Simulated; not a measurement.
Be$_{2}$C:
```xyz
3
Lattice="0.0000 2.1605 2.1605 2.1605 0.0000 2.1605 2.1605 2.1605 0.0000" Properties=species:S:1:pos:R:3 pbc="T T T"
Be     1.0802     1.0802     1.0802
Be     3.2407     3.2407     3.2407
C      0.0000     0.0000     0.0000
```

Relaxed with r²SCAN.

Question: Map the valence electron density (e/Å³), cut off at 0.8 on the plane through (0.250, 0.250, 0.250) spanned by u = [1, 0, 0] and v = [-1, 1, 1] in lattice vectors, from the unnamed program at the r²SCAN level (PAW).

Answer: x is the fraction of u, y of v (the angle between them is 90°; rows are the nearest grid lines); atoms in the plane: Be at (0.00, 0.00), Be at (0.00, 0.50), C at (0.50, 0.75).
```
|00123334443332100|
|01234567776543210|
|12356899999865321|
|23458999999985432|
|33469999999996433|
|33469999999996433|
|33469999999996433|
|33469999999996433|
|23458999999985432|
|12356899999865321|
|01234567776543210|
|00123334443332100|
|00122222222222100|
|11111111111111111|
|22211100000111222|
|32211000000011223|
|32211000000011223|
|32211000000011223|
|32211000000011223|
|22211100000111222|
|11111111111111111|
|00122222222222100|
|00123334443332100|
```
Scale: ten equal steps from 0.050 (start of '0') to 0.800 (end of '9'), in the order '0123456789'; x runs from 0.000 to 1.00, y from 0.000 (bottom) to 1.00 (top).

The density is the valence pseudo-density with augmentation charge, so density and ELF within about 1 Å of a nucleus are not all-electron values.

Space group Fm-3m (fluorite or antifluorite type). Symmetry was held in the r²SCAN relaxation; phonons on a q-mesh show no instability.

Potentials: the later of the program's two PAW sets.
